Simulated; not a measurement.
SiC in space group P6_422 (No. 181; Si on 3c, C on 3d) under volume change, PBEsol in a plane-wave PAW code, shape and atoms relaxed at each volume.

```tsv
V (Å³/atom)	E − E(relaxed) (meV/atom)	P (GPa)	gap on the k-mesh (eV)
8.680	64.7	26.07	0.59
8.966	27.3	16.08	0.66
9.252	6.5	7.45	0.71
9.538	0.0	0.00	0.77
9.824	5.9	-6.42	0.81
10.110	22.4	-11.96	0.85
10.396	48.1	-16.72	0.89
```

Problem. What does a third-order Birch–Murnaghan fit give for V₀, B₀ and B′?

Solution. V₀ = 9.54 Å³/atom, B₀ = 230 GPa, B′ = 3.9.

Problem. How does the gap respond to pressure near equilibrium?

Solution. dE_g/d ln V ≈ 1.6 eV, so dE_g/dP = −(dE_g/d ln V)/B₀ ≈ -7.1 meV/GPa (for the gap sampled on this mesh).

The start of the workflow was typed in or built on a structure type; neither database checked (COD, Materials Project) lists it. It is not the phase usual at ambient conditions (space group No. 186, 216). The PBEsol relaxation kept the symmetry of its start; phonons on a q-mesh show no instability. Its formation energy is positive at this level, so the cell may be metastable or incomplete.

Potentials: the later of the program's two PAW sets.
